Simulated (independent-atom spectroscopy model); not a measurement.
Simulated: specular X-ray reflectivity by Parratt recursion with Névot-Croce roughness and Henke factors; no beam divergence or background; θ is the grazing angle of incidence, not 2θ. Photon energy 8047.8 eV (λ = 1.5406 Å).

Task: A film of NiO lies on SrTiO₃ (density 5.12 g/cm³, roughness 0.25 nm). What thickness, density and surface roughness give this curve?

(θ (°), log₁₀ R): (0.100, 0.00), (0.150, -0.01), (0.200, -0.01), (0.250, -0.02), (0.300, -0.04), (0.350, -0.31), (0.400, -0.69), (0.450, -1.17), (0.500, -1.68), (0.550, -2.01), (0.600, -2.04), (0.650, -2.05), (0.700, -2.13), (0.750, -2.28), (0.800, -2.52), (0.850, -2.78), (0.900, -2.99), (0.950, -3.02), (1.000, -2.98), (1.050, -2.96), (1.100, -3.01), (1.150, -3.13), (1.200, -3.32), (1.250, -3.53), (1.300, -3.67), (1.350, -3.68), (1.400, -3.62), (1.450, -3.58), (1.500, -3.61), (1.550, -3.70), (1.600, -3.85), (1.650, -4.03), (1.700, -4.17), (1.750, -4.19), (1.800, -4.13), (1.850, -4.07), (1.900, -4.07), (1.950, -4.13), (2.000, -4.26), (2.050, -4.42), (2.100, -4.56), (2.150, -4.60), (2.200, -4.55), (2.250, -4.49), (2.300, -4.47), (2.350, -4.50), (2.400, -4.60), (2.450, -4.74), (2.500, -4.88), (2.550, -4.95), (2.600, -4.93), (2.650, -4.86), (2.700, -4.82), (2.750, -4.84), (2.800, -4.91), (2.850, -5.02), (2.900, -5.16), (2.950, -5.25), (3.000, -5.26), (3.050, -5.20)

Result: The curve was made with thickness 10.5 nm, density 6.62 g/cm³ and roughness 0.17 nm. In a fit the fringe spacing fixes the thickness, the fringe contrast, and the critical angle where the film's is the higher one, the density, and the decay at high angle the roughness. Three successive clear minima on this grid, from 2.15° to 3°, give λ/(2Δsin θ) ≈ 10 nm without a refraction correction.
